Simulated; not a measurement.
Space group P6₄22 (No. 181); a = 3.2765 Å, b = 3.2765 Å, c = 7.0048 Å, α = 90.00°, β = 90.00°, γ = 120.00°

| atom | site | symmetry | x | y | z |
|---|---|---|---|---|---|
| B | 3c | 222 | 0.5000 | 0.0000 | 0.0000 |
| P | 3d | 222 | 0.5000 | 0.0000 | 0.5000 |

### Question
Describe the stacking of atomic layers parallel to (001) and the surface mesh of an ideal cut.

### Answer
Surface mesh 3.276 Å × 3.276 Å, angle 120.0°, area 9.30 Å². The stacking repeats (up to a lateral shift) every 7.005 Å. Layers (atoms within 0.1 Å grouped), per mesh:

| layer | height (Å) | atoms | gap to next (Å) |
|---|---|---|---|
| 1 | 0.00 | B | 1.17 |
| 2 | 1.17 | P | 1.17 |
| 3 | 2.33 | B | 1.17 |
| 4 | 3.50 | P | 1.17 |
| 5 | 4.67 | B | 1.17 |
| 6 | 5.84 | P | 1.17 |

The structure was relaxed: r2SCAN, not spin-polarised, no dispersion term. This is a model phase: the elements were set into a structure type, and it need not exist. Analysis: spglib and pymatgen, 0.01 Å.
